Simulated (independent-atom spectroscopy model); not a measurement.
## Dy₃Mg₂MnS₈: photoelectron survey

Material: Dy₃Mg₂MnS₈, density 4.257 g/cm³ (from a DFT-relaxed cell). Simulated without chemical shifts from Dirac-Slater cross sections, dipole angular factors and TPP-2M paths; analyser transmission is flat. The TPP-2M gap parameter is set to 0, which shortens the paths if the solid is an insulator. Listed are full shells bound by more than 14 eV, with kinetic energy above 150 eV and area above 1 % of the strongest (a doublet is listed only if both partners pass the cuts on binding and kinetic energy, and then whole if its stronger partner passes 1 %); Auger lines and the 2s levels of N, O and F are left out, and shallow levels are bands in real solids.

Conditions: photon energy 1253.6 eV, 54.7° between source and analyser.

```
binding energy (eV)  assignment  relative intensity
               26.3       Dy 5p                 7.3
               47.2       Mn 3p                 4.8
               49.3       Mg 2p                 2.6
               49.9       Dy 5s                 2.5
               82.3       Mn 3s                 2.0
               88.6       Mg 2s                 3.7
              153.6       Dy 4d               100.0
              162.5     S 2p3/2                30.6
              163.6     S 2p1/2                15.6
              230.9        S 2s                32.6
              293.2    Dy 4p3/2                30.4
              333.5    Dy 4p1/2                13.0
              414.2       Dy 4s                10.5
              638.7    Mn 2p3/2                19.0
              649.9    Mn 2p1/2                 9.7
              769.1       Mn 2s                 6.5
```

Question: How do the shares of the listed intensity compare with the atomic fractions?

Answer: Dy: 56.3 % of the intensity, 21.4 % of the atoms; S: 27.1 % of the intensity, 57.1 % of the atoms; Mn: 14.5 % of the intensity, 7.1 % of the atoms; Mg: 2.2 % of the intensity, 14.3 % of the atoms. Subshell cross sections and mean free paths differ from peak to peak.
